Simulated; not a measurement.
Task: OsO2 (rutile, P4_2/mnm) is relaxed with DFT-r²SCAN with PAW potentials. What lattice parameters of the conventional cell result?

Result: a = 4.467 Å, c = 3.193 Å.

Task: Give the free coordinates with the occupied sites.

Result: In one choice of origin and axes:

```json
[
 {"atom": "Os", "site": "2a", "symmetry": "m.mm", "x": "0.0000", "y": "0.0000", "z": "0.0000"},
 {"atom": "O", "site": "4f", "symmetry": "m.2m", "x": "0.3080", "y": "0.3080", "z": "0.0000"}
]
```

Task: Is it a metal or does it have a gap at this level?

Result: No gap at this level.

The workflow started from a Materials Project entry (that database holds measured and hypothetical structures alike); the Crystallography Open Database files this formula in space group No. 136, but the cells were not matched. Its standing as an ambient phase is unchecked. Symmetry was held in the r²SCAN relaxation; its stability against distortions is not shown here. The run is not spin-polarised. Spin–orbit coupling is left out wherever it is not named.

Potentials: the later of the program's two PAW sets.
